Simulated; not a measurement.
Values for one crystal, relaxed and computed with an electronic-structure code at the PBEsol level (PAW); other levels are named.

```yaml
volume_per_atom: 28.56 Å³
band_gap: 1.85 eV (smallest direct gap 1.88 eV)
Electron effective mass with spin–orbit coupling: 0.64, 0.64, 5.9 mₑ (principal values)
conduction_band_minimum: at M
Gap with spin–orbit coupling: 1.61 eV
Formation energy from the elements (no fitted shifts): -1.33 eV/atom
Bulk modulus (Birch–Murnaghan fit): 14.0 GPa
```

**Question.** Which compound is it?
(A) Cs2MnSe2, Ibam (Mn on 4a, Se on 8j, Cs on 8j)
(B) AlN, rock salt
(C) BeS, NiAs type
(D) K2PtCl4, P4/mmm (K on 2e, Pt on 1a, Cl on 4j)

**Answer.** D, K2PtCl4, P4/mmm (K on 2e, Pt on 1a, Cl on 4j)

The first step of the workflow began from a Materials Project structure, measured or hypothetical; the Crystallography Open Database files this formula in space group No. 123, but the cells were not matched. Its standing as an ambient phase is unchecked. The cell was relaxed with PBEsol under the symmetry of its start; whether a distortion lowers the energy is not shown. No spin polarisation was allowed. The references are the lowest solids computed at this level, not always the standard phases (solids in place of the gases). Spin–orbit coupling is left out wherever it is not named.

Potentials: the later of the program's two PAW sets.
